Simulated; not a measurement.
An input:

Input:
```yaml
crystal:
  lattice:
    - [2.7521265787, 0.0, 0.0]
    - [-1.3760632894, 2.3834115316, 0.0]
    - [0.0, 0.0, 8.8716355292]
  atoms:
    - { symbol: Re, position: [0.0, 0.0, 0.0] }
    - { symbol: Re, position: [0.0, 0.0, 0.5] }
    - { symbol: Re, position: [0.3333333333, 0.6666666667, 0.25] }
    - { symbol: Re, position: [0.6666666667, 0.3333333333, 0.75] }
kpoints:
  mp_grid: { grid: [17, 17, 5] }
basis: { xc_grid: 2 }
hamiltonian:
  xc: pbesol
  pseudopotentials: { paw: { folder: ./paw }, kind: paw }
scf:
  occupations: { method: gaussian, width: 0.1 }
relax:
  f_tol: 0.01
  max_steps: 60
  cell: { stress_tol: 0.015 }
output: { eigenvalues: true }
```

Q: How many symmetry operations and irreducible k-points will the run report?

A: 24 operations, 99 of 1445 k-points.

Q: With a cutoff of 420 eV, how many plane waves at Γ?

A: 1151.

It took about 30 core-seconds (a rough figure) on shared server cores.

Space group P6_3/mmc (dhcp (α-La type)). The first step of the workflow began from a Materials Project structure, measured or hypothetical. Its sites differ from those of the usual phase in this space group: another stacking or structure type. Symmetry was held in the PBEsol relaxation; whether a distortion lowers the energy is not shown. The run is not spin-polarised. Scalar-relativistic: spin–orbit coupling is off unless named, which matters more the heavier the elements.

Potentials: the earlier of the program's two PAW sets. The files were generated under PBE; for other functionals the program regenerates the frozen cores, and for LDA and PBEsol the local potential too.

The program is a plane-wave DFT code.
